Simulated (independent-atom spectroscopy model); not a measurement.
Simulated ion backscattering from a thin film (Rutherford cross sections with L'Ecuyer screening, mean atomic weights, no energy loss or resonances); ideal resolution, and atoms about as light as the ion give no peak. Conditions: 2 MeV ⁴He ions, scattering angle 160°.

Question: Which composition gives this spectrum?

| energy (keV) | relative intensity |
| --- | --- |
| 1577 | 57.4 |
| 1786 | 100.0 |

In this model the signal per atom, relative to the largest, is 0.287 for the peak at 1577, 1.00 for the peak at 1786.

A. BaZn
B. BaZn₂
C. BaZn₁₃
D. BaZn₅

Answer: B. Assignments: 1577 Zn, 1786 Ba. Intensity over signal per atom gives Zn 57.4/0.287 ≈ 200, Ba 100.0/1.00 ≈ 100, in the ratio 2 : 1.
